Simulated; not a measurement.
NbO in space group Pm-3m (No. 221; Nb on 3c, O on 3d), r²SCAN (plane waves, PAW), all energies at zero smearing, with the estimated change up to a 700 eV cutoff added, with one set of potentials and settings (totals compare only within such a set). Cell of 6 atoms (3 Nb, 3 O): -15402.173 eV.

```tsv
element	reference phase	E (eV/atom)
Nb	Im-3m, 1 atoms in the cell	-4563.6321
O	C2/m, 4 atoms in the cell, spin-polarised	-566.0281
```

Formation energy per atom, worked out: (-15402.173 − 3×(-4563.6321) − 3×(-566.0281))/6 = -2.199 eV/atom (-212 kJ per mol of atoms), at 0 K, without zero-point energy or fitted corrections.

The workflow started from a Materials Project entry (that database holds measured and hypothetical structures alike); the Crystallography Open Database files this formula in space group No. 221, but the cells were not matched. Its standing as an ambient phase is unchecked. The r²SCAN relaxation kept the symmetry of its start; whether a distortion lowers the energy is not shown. The run is not spin-polarised. The references are the lowest solids computed at this level, not always the standard phases (solids in place of the gases).

Potentials: the later of the program's two PAW sets.
